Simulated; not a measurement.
Method: DFT PBE, scalar-relativistic, plane waves, PAW, and for the lanthanide a 4f-in-core norm-conserving potential. All cells share a 770 eV cutoff and Γ-centred k meshes spaced about 0.3 Å⁻¹ or finer (0.25 for metals, 2π included). No spin polarisation in the final relaxations.

These are static total energies at zero pressure. All come from trial cells, and lower structures may exist.

Question: These unrelaxed guesses for KEr are each relaxed within their symmetry. Order them by the energy at which they end, lowest first.
A.

```
K Er
1.0
     5.72214    0.00000    0.00000
     0.00000    3.56904    0.00000
     0.00000    0.00000    6.10023
K Er
2 2
Direct
  0.25000 0.50000 0.67200
  0.75000 0.50000 0.32800
  0.25000 0.00000 0.18200
  0.75000 0.00000 0.81800
```

B.

```
K Er
1.0
     4.52075    0.00000    0.00000
    -2.26038    3.91509    0.00000
     0.00000    0.00000    7.45873
K Er
2 2
Direct
  0.33333 0.66667 0.00346
  0.66667 0.33333 0.50346
  0.33333 0.66667 0.37694
  0.66667 0.33333 0.87694
```

C.

```
K Er
1.0
     5.16553    0.00000    0.00000
     0.00000    5.16553    0.00000
     0.00000    0.00000    4.70563
K Er
2 2
Direct
  0.50000 0.50000 0.50000
  0.00000 0.00000 0.50000
  0.50000 0.00000 0.05141
  0.00000 0.50000 0.94859
```

D.

```
K Er
1.0
     4.59521    0.00000    0.00000
     0.00000    4.59521    0.00000
     0.00000    0.00000    6.04322
K Er
2 2
Direct
  0.50000 0.00000 0.22597
  0.00000 0.50000 0.77403
  0.50000 0.50000 0.00000
  0.00000 0.00000 0.00000
```

Answer: D (ends in P4/nmm, 0 meV/atom), B (ends in P6_3mc, 13 meV/atom), A (ends in Pmma, 61 meV/atom), C (ends in P4/mmm, 101 meV/atom). Even the lowest end lies +0.55 eV/atom against the elements.

The k mesh leaves some 4 meV/atom of noise in the energy of each metallic cell. With atoms moved at random, P6_3mc (by 22 meV/atom) fell into a lower structure. Without a clear test, and held by symmetry: P4/nmm, Pmma and P4/mmm. Some structure types and database cells were kept out of the candidates from the start, so a known form may be missing.

The lanthanide is trivalent by construction, without f bands, f moments or other valences. The reference runs of the other elements, and any phases without the lanthanide, used 420 eV, which shifts energies against them by under 10 meV/atom. The lanthanide's reference is the lowest of its hcp, dhcp and fcc cells.

Time and hardware: 8 of the runs behind this (inputs of 2 to 4 atoms; 2 unconverged or failed) lasted 40 s to 1.8 min of wall time each (median 58 s), on one thread of AMD EPYC 9R45 (Zen 5). Launch command: `dft run input.yaml --threads 1 --pin off --max-ram 2816MiB --backend cpu --events-out ev --progress --plain --runs-dir out`. The hosts were shared with other jobs. The program was a development build.
